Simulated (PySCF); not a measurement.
# Data sheet of C4H6O2 (SMILES CC1OC=CO1)

**Molecular properties.** Dipole moment: 0.62 D (CAM-B3LYP/def2-TZVP, PySCF) [1]. Dipole moment: 0.54 D (PBE/def2-TZVP, PySCF) [1]. Highest occupied level: -7.06 eV (CAM-B3LYP/def2-TZVP, PySCF) [1]. Highest occupied level: -4.43 eV (PBE/def2-TZVP, PySCF) [1]. Mean static polarisability: 51.2 bohr³ (CAM-B3LYP/def2-TZVP, PySCF) [1]. Mean static polarisability: 53.4 bohr³ (PBE/def2-TZVP, PySCF) [1]. Orbital gap: 9.08 eV (CAM-B3LYP/def2-TZVP, PySCF) [1]. Orbital gap: 4.34 eV (PBE/def2-TZVP, PySCF) [1].

[1] gas phase, geometry PBE0-D3(BJ)/def2-SVP.

Levels differ between rows, so values are not all on one footing.
